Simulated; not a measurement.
HS2NO4F2 — S-33 NMR of the central transition

Cell: a computed structure from the Materials Project (it need not be an observed phase).

Space group P2_1 (No. 4); a = 5.2968, b = 7.9784, c = 6.9264 Å, β = 100.36°.

```csv
site,Wyckoff,site symmetry,x,y,z
H,2a,1,0.0414,0.0044,0.7799
S3,2a,1,0.6764,0.9323,0.8952
S5,2a,1,0.7710,0.2097,0.6334
N,2a,1,0.8469,0.0284,0.7514
O9,2a,1,0.7976,0.7761,0.9490
O11,2a,1,0.4112,0.9495,0.8135
O13,2a,1,0.6371,0.3189,0.7419
O15,2a,1,0.9906,0.2562,0.5548
F17,2a,1,0.7266,0.0469,0.0851
F19,2a,1,0.5639,0.1410,0.4574
```

One atom of each set is listed.

All values are calculated (DFT, PBE, plane waves and PAW, scalar-relativistic, 420 eV cutoff, Γ-centred 5×3×4 k-points, Fermi–Dirac smearing 0.02 eV), not measured.

S-33 has I = 3/2 and Q = -69.40 mb (Pyykkö 2018); at 35.2 T its Larmor frequency is ν₀ = 115.2 MHz. Only the quadrupole interaction is simulated: positions count from each site's isotropic chemical shift, and shift anisotropy, dipolar and J coupling are left out.

Question: Give C_Q, η, the quadrupolar product P_Q = |C_Q|(1 + η²/3)^½, the second-order isotropic shift and the breadth of the pattern (static powder) for each S site.

Answer: 

| site | first shell | C_Q (MHz) | η | P_Q (MHz) | δ_QIS (ppm) | breadth (kHz) |
| --- | --- | --- | --- | --- | --- | --- |
| S3 | 2 O at 1.42 Å, 1 F at 1.58 Å, 1 N at 1.65 Å | 13.5 | 0.86 | 15.1 | -429 | 369 |
| S5 | 2 O at 1.42 Å, 1 F at 1.58 Å, 1 N at 1.67 Å | 15.0 | 0.58 | 15.8 | -471 | 387 |

δ_QIS = −(ν_Q²/30ν₀²)[I(I+1) − 3/4](1 + η²/3) × 10⁶ ppm with ν_Q = 3|C_Q|/[2I(2I−1)]; it falls as 1/B₀² in ppm, and the breadth as 1/B₀ in kHz.

The largest force is 0.5 eV/Å, so the atoms aren't at the calculated equilibrium and relaxing them would move these values.

The run took 80 s of wall time (80 s of CPU time) and 0.66 GiB at its peak, on 1 thread of Arm Neoverse V1 (aarch64; 8 cores open to the job, memory cap 2.5 GiB, no GPU), a shared host with a load of 0.5 a core.
